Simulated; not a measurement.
Fields on a plane of TiS2 (CdI2 type)

```
CELL_PARAMETERS angstrom
      3.40998     0.00000     0.00000
     -1.70499     2.95313     0.00000
      0.00000     0.00000     5.74081
ATOMIC_POSITIONS crystal
  Ti 0.00000 0.00000 0.00000
  S  0.33333 0.66667 0.24491
  S  0.66667 0.33333 0.75509
```

The slice is a (-1 1 0 2) plane (indices of the conventional cell) through the point (0.667, 0.333, 0.755) (fractional), spanned by u = [110] and v = [1 -1 1] in vectors of this cell: u (3.41 Å) and v (8.24 Å, at 90° to u). It covers one period; positions are fractions (u, v).

Atoms on it: S at (0.00, 0.00). Other atoms lie within 1 Å of the plane.

These are r2SCAN+rVV10 (plane waves to 500 eV, PAW, scalar-relativistic) values and carry that method's errors. k mesh 16×16×8. Near the nuclei the fields are pseudised (PAW); where an atom keeps semicore shells as valence, they peak there. The relaxation of TiS2 began in P3m1 and ended in this group. TiS2 is run without spin polarisation. TiS2 was relaxed with its symmetry unable to fall.

```
|....              ..|
|....              ..|
|                    |
|                    |
|                    |
|                    |
|                    |
|..                  |
|....              ..|
|....              ..|
|                    |
|                    |
|                    |
|::::..          ..::|
|%%**::..      ..::**|
|@@**--..      ..--**|
|--  ....      ....  |
|++++--..      ..--++|
|..--::..      ..::--|
|                    |
|                    |
|                    |
|                    |
|                    |
```
Scale: ten equal steps from 0.000 (start of ' ') to 0.321 (end of '@'), in the order ' .:-=+*#%@'. Values: density of the lowest conduction band (whole band as if filled, smooth part) in e/Å³. The map has 10 points along u (two characters each, u = 0 at the left) and 24 along v (v = 0 in the bottom row). 

```
|xxxx99884400448899xx|
|99999988330033889999|
|99998855110011558899|
|55442200000000002244|
|00000000000000000000|
|11110000000000000011|
|88775511000000115577|
|99998844000000448899|
|99999966110011669999|
|99999966110011669999|
|99998866110011668899|
|99997733000000337799|
|77664411000000114466|
|11110011222222110011|
|44220011445544110022|
|66773311556655113377|
|xxxx55114455441155xx|
|xx663300334433003366|
|55330000112211000033|
|22221111000000111122|
|88887744110011447788|
|88998877220022778899|
|xxxx88884411448888xx|
|xxxx88885511558888xx|
```
Scale: ten equal steps from 0.01 (start of '0') to 0.92 (end of '9'), in the order '0123456789'. Values: electron localisation function (ELF). The map has 10 points along u (two characters each, u = 0 at the left) and 24 along v (v = 0 in the bottom row). Points within 0.5 Å of a nucleus are blanked (x), as the pseudised field means little there.
